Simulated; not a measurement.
A run. Input:

Input:
```yaml
crystal:
  lattice:
    - [3.8397248251, 0.0, 0.0]
    - [-1.9198624125, 3.325299242, 0.0]
    - [0.0, 0.0, 12.7389451673]
  atoms:
    - { symbol: Ca, position: [0.0, 0.0, 0.0] }
    - { symbol: Ca, position: [0.0, 0.0, 0.5] }
    - { symbol: Ca, position: [0.3333333333, 0.6666666667, 0.25] }
    - { symbol: Ca, position: [0.6666666667, 0.3333333333, 0.75] }
kpoints:
  mp_grid: { grid: [12, 12, 4] }
basis: { xc_grid: 2 }
hamiltonian:
  xc: pbesol
  pseudopotentials: { kind: paw }
scf:
  occupations: { method: gaussian, width: 0.1 }
relax:
  f_tol: 0.01
  max_steps: 60
  cell: { stress_tol: 0.004 }
output: { eigenvalues: true }
```

Output (shortened):

```
Pseudopotential: Ca, paw, valence charge 10
Functional definition: PBEsol
Crystal: 4 atoms, lattice volume = 162.654 Å³
Basis set: ecut = 420 eV, 3175 PW (Γ), exchange–correlation on 54×54×180 points (8 copies of the dense FFT grid, shifted against one another)
Bands: 24, of which v1, the nominal top of the filled ones, is band 20 counted from 1 (19 counted from 0)
Symmetry: 24 space group operations
Space group: P63/mmc (ITA 194), of the structure as read, at distance tolerance 5.5e-5 Å
k-points: 57 of 576
SCF iter   1: F=—  HF=-7174.928916 eV  |F-HF|=—  |Δ(HF+E_count)|=         —  Δρ=2.37e-3  dr2=1.11e-2  ethr=1.77e-3  ⟨swp⟩=6.7  Hψ=6279  notcnv=0
preconditioner: auto → Kerker (q_TF=auto, 2.160 Å⁻¹)
SCF iter   2: F=—  HF=-7174.928262 eV  |F-HF|=—  |Δ(HF+E_count)|=   6.54e-4  Δρ=1.22e-3  dr2=3.45e-3  ethr=2.77e-5  ⟨swp⟩=2.7  Hψ=2651  notcnv=0
SCF iter   3: F=—  HF=-7174.927534 eV  |F-HF|=—  |Δ(HF+E_count)|=   7.28e-4  Δρ=3.23e-4  dr2=3.45e-4  ethr=8.62e-6  ⟨swp⟩=2.9  Hψ=2471  notcnv=0
SCF iter   4: F=—  HF=-7174.927466 eV  |F-HF|=—  |Δ(HF+E_count)|=   6.76e-5  Δρ=6.51e-5  dr2=6.38e-6  ethr=8.63e-7  ⟨swp⟩=2.0  Hψ=1560  notcnv=0
SCF iter   5: F=—  HF=-7174.927457 eV  |F-HF|=—  |Δ(HF+E_count)|=   9.57e-6  Δρ=1.49e-5  dr2=4.79e-7  ethr=1.59e-8  ⟨swp⟩=2.1  Hψ=2443  notcnv=0
SCF iter   6: F=-7174.927457 eV  HF=-7174.927457 eV  |F-HF|=2.98e-9  |Δ(HF+E_count)|=   5.02e-9  Δρ=3.25e-6  dr2=2.10e-8  ethr=2.50e-10  ⟨swp⟩=7.5  Hψ=6010  notcnv=0
SCF 1 converged in 6 iterations: F = -7174.927457 eV  dr2 = 2.10e-8
relax step   1: F+E_penalty+E_count = -7174.92745672 eV  Δ(F+E_penalty+E_count) = +0.000e0 eV  max|allowed force component| = 1.388e-17 eV/Å  Δτ_max = 0.0000 Å  P = -0.019 GPa  Ω = 162.654 Å³  (6 SCF iters, dr2 threshold 1.00e-7 eV, accepted)
Crystal: 4 atoms, lattice volume = 162.564 Å³
iter 1 solved again at ethr=1.90e-7 eV; its pass at ethr=3.10e-3 eV (dr2=7.59e-5 eV) is discarded
SCF iter   1: F=—  HF=-7174.928270 eV  |F-HF|=—  |Δ(HF+E_count)|=         —  Δρ=6.73e-5  dr2=4.23e-6  ethr=1.90e-7  ⟨swp⟩=3.2  Hψ=8465  notcnv=0
preconditioner: auto → Kerker (q_TF=auto, 2.160 Å⁻¹)
SCF iter   2: F=—  HF=-7174.928268 eV  |F-HF|=—  |Δ(HF+E_count)|=   2.31e-6  Δρ=4.23e-5  dr2=1.88e-6  ethr=1.06e-8  ⟨swp⟩=1.2  Hψ=1429  notcnv=0
SCF iter   3: F=-7174.928269 eV  HF=-7174.928269 eV  |F-HF|=1.42e-8  |Δ(HF+E_count)|=   1.25e-6  Δρ=5.04e-6  dr2=6.38e-8  ethr=3.66e-10  ⟨swp⟩=3.3  Hψ=5688  notcnv=0
SCF 2 converged in 3 iterations: F = -7174.928269 eV  dr2 = 6.38e-8
relax step   2: F+E_penalty+E_count = -7174.92826898 eV  Δ(F+E_penalty+E_count) = -8.123e-4 eV  max|allowed force component| = 2.602e-17 eV/Å  Δτ_max = 0.0000 Å  P = -0.005 GPa  Ω = 162.564 Å³  energy of the carried Pulay correction = +4.943e-7 eV  (3 SCF …
Crystal: 4 atoms, lattice volume = 162.549 Å³
Basis set: ecut = 420 eV, 3187 PW (Γ), exchange–correlation on 54×54×180 points (8 copies of the dense FFT grid, shifted against one another)
iter 1 solved again at ethr=1.81e-7 eV; its pass at ethr=3.10e-3 eV (dr2=7.26e-5 eV) is discarded
SCF iter   1: F=—  HF=-7174.928519 eV  |F-HF|=—  |Δ(HF+E_count)|=         —  Δρ=6.58e-5  dr2=5.26e-6  ethr=1.81e-7  ⟨swp⟩=3.5  Hψ=8523  notcnv=0
preconditioner: auto → Kerker (q_TF=auto, 2.160 Å⁻¹)
SCF iter   2: F=—  HF=-7174.928515 eV  |F-HF|=—  |Δ(HF+E_count)|=   3.93e-6  Δρ=4.26e-5  dr2=2.54e-6  ethr=1.32e-8  ⟨swp⟩=1.1  Hψ=1388  notcnv=0
SCF iter   3: F=—  HF=-7174.928516 eV  |F-HF|=—  |Δ(HF+E_count)|=   1.10e-6  Δρ=5.90e-6  dr2=7.62e-8  ethr=6.35e-9  ⟨swp⟩=2.0  Hψ=2209  notcnv=0
SCF iter   4: F=-7174.928516 eV  HF=-7174.928516 eV  |F-HF|=4.00e-11  |Δ(HF+E_count)|=   1.26e-8  Δρ=6.79e-7  dr2=8.57e-10  ethr=8.08e-11  ⟨swp⟩=4.6  Hψ=4426  notcnv=0
SCF 3 converged in 4 iterations: F = -7174.928516 eV  dr2 = 8.57e-10
relax step   3: F+E_penalty+E_count = -7174.92851607 eV  Δ(F+E_penalty+E_count) = -2.471e-4 eV  max|allowed force component| = 1.503e-17 eV/Å  Δτ_max = 0.0000 Å  P = +0.000 GPa  Ω = 162.549 Å³  energy of the carried Pulay correction = +5.884e-7 eV  (4 SCF …
Crystal: 4 atoms, lattice volume = 162.549 Å³
iter 1 solved again at ethr=2.01e-7 eV; its pass at ethr=3.10e-3 eV (dr2=8.03e-5 eV) is discarded
SCF iter   1: F=—  HF=-7174.928523 eV  |F-HF|=—  |Δ(HF+E_count)|=         —  Δρ=2.55e-6  dr2=4.69e-9  ethr=2.01e-7  ⟨swp⟩=3.8  Hψ=9911  notcnv=0
preconditioner: auto → Kerker (q_TF=auto, 2.160 Å⁻¹)
SCF iter   2: F=—  HF=-7174.928516 eV  |F-HF|=—  |Δ(HF+E_count)|=   6.84e-6  Δρ=1.29e-6  dr2=1.24e-9  ethr=1.17e-11  ⟨swp⟩=3.6  Hψ=3603  notcnv=0
SCF iter   3: F=—  HF=-7174.928516 eV  |F-HF|=—  |Δ(HF+E_count)|=   3.66e-9  Δρ=8.60e-7  dr2=6.24e-10  ethr=3.11e-12  ⟨swp⟩=1.0  Hψ=1370  notcnv=0
SCF iter   4: F=—  HF=-7174.928516 eV  |F-HF|=—  |Δ(HF+E_count)|=   2.67e-9  Δρ=1.07e-7  dr2=2.37e-11  ethr=1.56e-12  ⟨swp⟩=2.7  Hψ=2252  notcnv=0
SCF iter   5: F=—  HF=-7174.928516 eV  |F-HF|=—  |Δ(HF+E_count)|=  2.27e-11  Δρ=2.52e-8  dr2=1.43e-12  ethr=5.92e-14 (applied; sched 1.00e-12)  ⟨swp⟩=2.0  Hψ=1765  notcnv=0
SCF iter   6: F=-7174.928516 eV  HF=-7174.928516 eV  |F-HF|=0.00e0  |Δ(HF+E_count)|=  1.82e-12  Δρ=6.06e-9  dr2=6.49e-14  ethr=1.00e-12  ⟨swp⟩=5.1  Hψ=5302  notcnv=0
SCF 4 converged in 6 iterations: F = -7174.928516 eV  dr2 = 6.49e-14
relax step   4: F+E_penalty+E_count = -7174.92851580 eV  Δ(F+E_penalty+E_count) = +2.689e-7 eV  max|allowed force component| = 4.048e-17 eV/Å  Δτ_max = 0.0000 Å  P = +0.000 GPa  Ω = 162.549 Å³  stress off target by 1.64e-3 GPa  SCF on the basis re-selected at …
basis re-selected at this cell: Δ(F+E_penalty+E_count) = +2.689e-7 eV, ΔP =  0.000 GPa vs the last step
the relaxation is at rest under the 24 symmetry operations that the run kept from its start: a minimum is not shown …
SCF converged after 6 iterations
Stability not checked: this state was not tested for a lower state beside it, because too few of the mixer's solves of this state at the end of the SCF gave a …
Free energy (F): -7174.928516 eV
Harris-Foulkes:  -7174.928516 eV  (|F-HF|=0.00e0)
Internal energy: -7174.903142 eV  (E = F + TS)
E sigma→0 (E₀):  -7174.915829 eV
Entropy (-TS):   -0.025374 eV (-6.343 meV/atom)
Fermi energy:    5.179033 eV
--- Per-component energies (eV) ---
  E_band       = -686.619697
  E_kinetic    = 1102.140713
  E_local      = -3350.583925  (includes V_loc(G=0)·N_el)
  E_nonlocal   = 258.935150
  E_hartree    = 1117.626008
  E_xc         = -537.226457
  E_vxc        = -673.112935  (∫ρ·V_xc dr)
  E_paw        = -3346.898695  (= ΣΔE_a)
  E_vpaw       = -259.250681  (= ΣTr[D̂ρ^β])
  E_aug_tail   = -0.000023  (compensation charges beyond the density's cutoff)
  E_ewald      = -2419.371090
  E_core_change = 0.475177  (= ΣΔE_core)
  E_smearing   = -0.025374  (= −TS)
  E_closure    = 0.000000  (closes the sum)
  Σ components = -7174.928516   (vs F -7174.928516, Δ=0.00e0)
  [band-id]    e_kinetic+e_local+e_nonlocal+2·e_hartree+e_vxc+e_vpaw+e_augmentation_tail = -686.619685   (vs E_band -686.619697, Δ=1.14e-5)
--- Forces (eV/Å), atoms counted from 1 ---
  atom   1  Ca     0.00000000     0.00000000     0.00000000
  atom   2  Ca     0.00000000     0.00000000     0.00000000
  atom   3  Ca     0.00000000     0.00000000     0.00000000
  atom   4  Ca     0.00000000     0.00000000     0.00000000
  max |Σ_I F_I| component: 4.63e-18 eV/Å
--- Stress (GPa, compression-positive) ---
       -0.000206       0.000000       0.000000
        0.000000      -0.000206       0.000000
        0.000000       0.000000       0.001644
  P = ⅓ Tr σ = 0.0004 GPa (0.004 kbar)
--- Band table (eV; the first three rows and the last of 57) ---
  k-point 0: bands = ["-36.6166", "-36.6106", "-36.6059", "-36.5998", "-17.7604", "-17.6843", "-17.6792", "-17.6286", "-17.6286", "-17.6199", "-17.6199", "-17.6155", "-17.6155", "-17.6068", "-17.6068", "-17.6015", "1.0393", "2.0790", "2.0791", "4.0972", …
  k-point 1: bands = ["-36.6160", "-36.6121", "-36.6043", "-36.6004", "-17.7545", "-17.7121", "-17.6512", "-17.6278", "-17.6278", "-17.6223", "-17.6223", "-17.6131", "-17.6131", "-17.6077", "-17.6076", "-17.6076", "1.1078", "1.6391", "2.6080", "3.7663", …
  k-point 2: bands = ["-36.6144", "-36.6144", "-36.6021", "-36.6021", "-17.7376", "-17.7376", "-17.6256", "-17.6256", "-17.6256", "-17.6256", "-17.6252", "-17.6252", "-17.6098", "-17.6098", "-17.6098", "-17.6098", "1.3105", "1.3105", "3.1918", "3.1918", …
  k-point 56: bands = ["-36.5979", "-36.5979", "-36.5931", "-36.5931", "-17.7298", "-17.7298", "-17.7234", "-17.7234", "-17.7031", "-17.7031", "-17.6987", "-17.6987", "-17.6453", "-17.6453", "-17.6434", "-17.6434", "5.0737", "5.0737", "5.1022", "5.1022", …
--- Relaxed structure (3 steps of the walk, 3 accepted, 1 SCFs on fresh bases) ---
  F+E_penalty+E_count = -7174.92851580 eV   max|allowed force component| = 4.048e-17 eV/Å   (the final SCF, on the basis selected at the relaxed cell)
  cell:  # Å, volume = 162.5494 Å³
    - [3.8508582710975663, -2.895117725580743e-11, 0.0]
    - [-1.9254291355237105, 3.3349410891583906, 0.0]
    - [0.0, 0.0, 12.657262141506815]
  atoms:
    - { symbol: Ca, position: [0.0, 0.0, 0.0] }
    - { symbol: Ca, position: [0.0, 0.0, 0.5000000000000001] }
    - { symbol: Ca, position: [0.3333333333333333, 0.6666666666666667, 0.25000000000000006] }
    - { symbol: Ca, position: [0.6666666666666669, 0.33333333333333337, 0.7500000000000002] }
```

Cost: around 40 core-seconds (rough) on shared cores.

Space group P6_3/mmc (dhcp (α-La type)). The first step of the workflow began from a Materials Project structure, measured or hypothetical; the Crystallography Open Database files this formula in space group No. 194, but the cells were not matched. It is not the phase usual at ambient conditions (space group No. 225). The cell was relaxed with PBEsol under the symmetry of its start; its stability against distortions is not shown here.

Potentials: the later of the program's two PAW sets.

The program is a plane-wave DFT code.
